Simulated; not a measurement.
NbO in space group Pm-3m (No. 221; Nb on 3c, O on 3d), a = b = c = 4.191 Å, α = β = γ = 90.00°.

This is the PBEsol-relaxed structure.

All from the unnamed program at the PBEsol level (PAW), unless another level is named. Predict the Hill bulk and shear moduli.

264 and 157 GPa.

What about the elastic constants (relaxed ions, GPa)?

C11 = 578, C12 = 106, C44 = 118.

The workflow started from an entry of the Crystallography Open Database (COD), which files this formula under 3 space groups. Whether it is the stable phase at ambient conditions was not checked. The PBEsol relaxation kept the symmetry of its start; of distortions, only those at the zone centre were tested. The run is not spin-polarised. With an odd number of electrons in the cell and no spin polarisation, the count alone makes it a metal. As this level gives no gap, shear constants depend on the k-mesh and smearing (Fermi–Dirac, 0.1 eV here).

Potentials: the later of the program's two PAW sets.
